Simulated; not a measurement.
Given:

AlGaN2:
Space group P-4m2 (No. 115); a = 3.139 Å, b = 3.139 Å, c = 4.422 Å, α = 90.00°, β = 90.00°, γ = 90.00°

| atom | site | symmetry | x | y | z |
|---|---|---|---|---|---|
| Al | 1c | -4m2 | 0.5000 | 0.5000 | 0.5000 |
| Ga | 1a | -4m2 | 0.0000 | 0.0000 | 0.0000 |
| N | 2g | 2mm. | 0.0000 | 0.5000 | 0.2609 |

This is the r²SCAN-relaxed structure.

Question: All from the unnamed program at the r²SCAN level (PAW), unless another level is named. Give the largest static χ(2) component.

Answer: 4.4 pm/V.

Question: Next, the Born charges (a third of the trace)?

Answer: Al +2.58, Ga +2.60, N -2.59 e.

Question: What about the electronic dielectric constant ε∞ (DFPT)?

Answer: 4.81 (xx = yy), 4.79 (zz).

Question: And the static dielectric constant ε0 (ions relaxed, cell fixed)?

Answer: 8.85 (xx = yy), 8.89 (zz).

The first step of the workflow began from a Materials Project structure, measured or hypothetical; the Crystallography Open Database copy checked does not list it. With Al and Ga taken as one species the cell has the higher symmetry F-43m, so it may be an ordered model of a mixed-site phase. Whether it is the stable phase at ambient conditions was not checked. The r²SCAN relaxation kept the symmetry of its start; of distortions, only those at the zone centre were tested. Spin–orbit coupling is left out wherever it is not named.

Potentials: the later of the program's two PAW sets.
